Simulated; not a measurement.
hypothetical Ir (diamond), conventional cell a = 5.567 Å, b = 5.567 Å, c = 5.567 Å, α = 90.00°, β = 90.00°, γ = 90.00°. The calculation uses the primitive cell of 2 atoms, to which meshes and values per cell refer.

Equation-of-state scan: isotropic scaling of the cell above, V₀ being its volume. Symmetry pins the atoms to their sites.

The numbers are results of PBE (plane waves to 420 eV, PAW, scalar-relativistic), not measurements. k mesh 14×14×14 (Γ-centred), Fermi-Dirac smearing 0.05 eV. E stands for the smeared free energy. Compression counts positive. Ir is run without spin polarisation. Ir was placed on the diamond prototype; in this space group it isn't among the measured cells at hand, so it is a hypothetical phase, unless it forms under other conditions; the measured ambient cells at hand have space group No. 225. Ir was relaxed with its symmetry unable to fall. Spin-orbit coupling is left out, though Ir is heavy. The zero of ΔE is the relaxed starting cell.

### Question
Estimate the ΔE (kJ/mol of atoms) and P (GPa) for V/V₀ = 0.840, 0.880, 0.920, 0.960, 1.040, 1.080, 1.120, 1.160.

### Answer
```
V/V₀   ΔE (kJ/mol of atoms)  P (GPa)
-----  --------------------  -------
0.840                  43.5     49.6
0.880                  22.3     32.5
0.920                   9.1     19.0
0.960                   2.1      8.4
1.040                   1.8     -6.5
1.080                   6.6    -11.7
1.120                  13.7    -15.6
1.160                  22.6    -18.7
```

(A scan under strain: stresses follow from slopes of the energy per volume, elastic moduli from its curvatures.)
